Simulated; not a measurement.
SiO₂, seifertite (α-PbO₂ type, space group Pbcn)

```xyz
12
Lattice="4.0815 0.0000 0.0000 0.0000 5.0407 0.0000 0.0000 0.0000 4.4959" Properties=species:S:1:pos:R:3 pbc="T T T"
Si     0.0000     3.2870     1.1240
Si     2.0407     4.2741     3.3719
Si     2.0407     0.7667     1.1240
Si     0.0000     1.7537     3.3719
O      3.1363     1.9298     0.3604
O      2.9859     0.5905     2.6084
O      2.9859     4.4502     0.3604
O      3.1363     3.1109     2.6084
O      0.9452     3.1109     4.1355
O      1.0956     4.4502     1.8876
O      1.0956     0.5905     4.1355
O      0.9452     1.9298     1.8876
```

These are PBEsol (plane waves to 420 eV, PAW, scalar-relativistic) values and carry that method's errors. Harmonic phonons by density-functional perturbation theory on a 6×6×6 k mesh, in cm⁻¹; i marks imaginary ones, q is in fractions of the reciprocal vectors of the cell shown, and the three acoustic modes at Γ are left out. The non-analytic (LO-TO) term is not included, so polar modes at Γ have their transverse values. SiO2 was placed on a different prototype, of space group Pca2_1; the relaxed result is the structure of seifertite, a high-pressure phase of silica, here relaxed at zero pressure. SiO2 was relaxed with its symmetry unable to fall. The relaxation of SiO2 began in Pca2_1 and ended in this group.

### Question
Does any mode at Γ come out imaginary?

### Answer
No imaginary mode at these points (lowest 343 cm⁻¹ at Γ); other wave vectors were not tested.

### Question
Predict the phonon wavenumbers at Γ.

### Answer
```
q                                                                                                                                                   wavenumbers (cm⁻¹)
-  -------------------------------------------------------------------------------------------------------------------------------------------------------------------
Γ  343, 363, 366, 388, 389, 435, 446, 479, 480, 483, 491, 498, 512, 530, 534, 550, 596, 608, 624, 633, 640, 660, 677, 712, 715, 732, 741, 775, 777, 780, 833, 860, 902
```
